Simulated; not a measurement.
A geometry of Zn away from equilibrium: step 9 of the relaxation of a generated trial cell of Zn in the AFLOW prototype A_hP4_194_f (as in C). These are PBE (plane waves to 420 eV, PAW, scalar-relativistic) values and carry that method's errors. Γ-centred k-mesh 11×11×6 on the run's cell (coarser than for final values), Fermi–Dirac smearing 0.05 eV.

```xyz
4
Lattice="3.9483 0.0000 0.0000 -1.9742 3.4194 0.0000 0.0000 0.0000 6.7319" Properties=species:S:1:pos:R:3:forces:R:3 pbc="T T T" free_energy=-13274.264 pressure_GPa=2.6
Zn     0.0000     2.2796     0.4648    0.0000    0.0000   -0.0005
Zn     1.9742     1.1398     3.8308    0.0000    0.0000   -0.0005
Zn     1.9742     1.1398     6.2671    0.0000    0.0000    0.0005
Zn     0.0000     2.2796     2.9012    0.0000    0.0000    0.0005
```

Positions in Å, forces in eV/Å, free energy of the cell in eV (comparable only within this code, potentials and settings). Largest force: all forces are below 0.005 eV/Å; the geometry lies 0.41 eV/atom above the end of its relaxation.

No spin polarisation in the result.

The run could not lose the symmetry of its start: the end is stationary, and may be a saddle point rather than a minimum.

The end of the path is a generated cell of Zn: the first start was made by placing the elements on the sites of a structure type, and the end was not matched to a known phase here, so it may be hypothetical. A known form of Zn has the same space group but another cell.
